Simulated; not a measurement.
An input:

Input:
```yaml
crystal:
  lattice:
    - [3.3399979005, 0.0, 0.0]
    - [-1.6699989502, 2.8925230304, 0.0]
    - [0.0, 0.0, 23.6]
  atoms:
    - { symbol: Ta, position: [0.0, 0.0, 0.0] }
    - { symbol: S, position: [0.3333333333, 0.6666666667, 0.065678] }
    - { symbol: S, position: [0.6666666667, 0.3333333333, 0.934322] }
    - { symbol: Ta, position: [0.0, 0.0, 0.25] }
    - { symbol: S, position: [0.6666666667, 0.3333333333, 0.315678] }
    - { symbol: S, position: [0.6666666667, 0.3333333333, 0.184322] }
    - { symbol: Ta, position: [0.0, 0.0, 0.5] }
    - { symbol: S, position: [0.6666666667, 0.3333333333, 0.565678] }
    - { symbol: S, position: [0.3333333333, 0.6666666667, 0.434322] }
    - { symbol: Ta, position: [0.0, 0.0, 0.75] }
    - { symbol: S, position: [0.3333333333, 0.6666666667, 0.815678] }
    - { symbol: S, position: [0.3333333333, 0.6666666667, 0.684322] }
kpoints:
  mp_grid: { grid: [8, 8, 1] }
basis: { xc_grid: 2 }
hamiltonian:
  xc: lda
  pseudopotentials: { paw: { folder: ./paw }, kind: paw }
scf:
  occupations: { method: gaussian, width: 0.05 }
relax:
  f_tol: 0.02
  max_steps: 150
  cell: {}
output: { eigenvalues: true }
```

**Question.** How many symmetry operations and irreducible k-points will the run report?

**Answer.** 24 operations, 10 of 64 k-points.

**Question.** With a cutoff of 420 eV, how many plane waves at Γ in the starting cell?

**Answer.** 4531.

It took roughly 100 core-seconds on shared server cores.

Space group P6_3/mmc. The start of the workflow was typed in or built on a structure type; the Crystallography Open Database files this formula in space group No. 194, but the cells were not matched. This is the 4Hb stacking of TaS2, in which octahedral and trigonal-prismatic layers alternate. Symmetry was held in the LDA relaxation; whether a distortion lowers the energy is not shown. No spin polarisation was allowed. A crystal of weakly bound layers computed without a dispersion correction: the cell and the soft elastic constants depend strongly on that. Scalar-relativistic: spin–orbit coupling is off unless named, which matters more the heavier the elements.

Potentials: the earlier of the program's two PAW sets. The files were generated under PBE; for other functionals the program regenerates the frozen cores, and for LDA and PBEsol the local potential too.

The program is a plane-wave DFT code.
